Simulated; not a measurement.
Relaxed candidate structures of CoO:

**A**
```xyz
2
Lattice="2.5729 0.0000 0.0000 0.0000 2.5729 0.0000 0.0000 0.0000 2.5729" Properties=species:S:1:pos:R:3 pbc="T T T"
O      0.0000     0.0000     0.0000
Co     1.2865     1.2865     1.2865
```
Spin order: ferromagnetic.

**B**
```
CoO
1.0
    2.75108     0.00000     0.00000
   -1.37554     2.38251     0.00000
    0.00000     0.00000     5.34373
O Co
2 2
Direct
  0.33333   0.66667   0.25000
  0.66667   0.33333   0.75000
  0.00000   0.00000   0.50000
  0.00000   0.00000   0.00000
```
Spin order: antiferromagnetic.

**C**
```
CELL_PARAMETERS angstrom
      1.56827     0.90544     4.95638
     -1.56827     0.90544     4.95638
      0.00000    -1.81089     4.95638
ATOMIC_POSITIONS crystal
  Co 0.75007 0.75007 0.75007
  Co 0.25007 0.25007 0.25007
  O  0.12493 0.12493 0.12493
  O  0.62493 0.62493 0.62493
```
Spin order: antiferromagnetic.

**D**
```xyz
2
Lattice="2.6893 0.0000 0.0000 0.0000 2.6893 0.0000 0.0000 0.0000 2.8193" Properties=species:S:1:pos:R:3 pbc="T T T"
Co     1.3447     1.3447     0.0000
O      0.0000     0.0000     0.0000
```
Spin order: ferromagnetic.

**E**
```
CoO
1.0
    3.75858     0.00000     0.00000
    0.00000     3.75858     0.00000
    0.00000     0.00000     3.75858
Co O
3 3
Cartesian
  1.87929   0.00000   0.00000
  0.00000   1.87929   0.00000
  0.00000   0.00000   1.87929
  0.00000   1.87929   1.87929
  1.87929   0.00000   1.87929
  1.87929   1.87929   0.00000
```
Spin order: ferromagnetic.

**F**
```
CELL_PARAMETERS angstrom
      2.66881     0.00000     0.00000
      0.00000     5.49167     0.00000
      0.00000     0.00000     5.89400
ATOMIC_POSITIONS crystal
  Co 0.50000 0.74628 0.50000
  Co 0.50000 0.25372 0.50000
  Co 0.00000 0.70417 0.00000
  Co 0.00000 0.29583 0.00000
  O  0.00000 0.25239 0.29333
  O  0.00000 0.25239 0.70667
  O  0.00000 0.74761 0.70667
  O  0.00000 0.74761 0.29333
```
Spin order: ferrimagnetic.

### Question
Put the candidates in order of energy per atom, lowest first, for PBEsol (plane waves to 420 eV, PAW, scalar-relativistic).

### Answer
E (reference, the lowest among the structures calculated here), C (+0.04 eV/atom), F (+0.07 eV/atom), B (+0.09 eV/atom), D (+0.21 eV/atom), A (+0.51 eV/atom)

Probably no minimum, since a slightly shaken restart fell lower: Pm-3m, cP2, CsCl type, ferromagnetic (by 0.42 eV/atom, to P6₃/mmc). 5 runs with a doubtful electronic state, a coarser numerical grid, an end not at rest or a source that can't be used are left out. 1 generated cell of layers, chains or molecules, poorly bound without dispersion, is left out. Each run could gain symmetry but not lose that of its start, so entries can be saddle points. Known forms of CoO include space group No. 225. That form is not among the structures calculated here. From databases, or of a type measured for this composition: R3m, hR2, antiferromagnetic in a cell of 4 atoms; the others are generated cells (placed on structure types, drawn at random, substituted or restacked) that were not matched to a known phase here. Each structure is listed in the lowest spin state found for it. Energies are at zero temperature and pressure, without zero-point motion. Spin states reached: ferromagnetic, antiferromagnetic, ferrimagnetic; spin orders were not searched systematically. Real CoO is an antiferromagnetic insulator. The d or f electrons are treated with no Hubbard U. A magnetic insulating state can be missed without it.
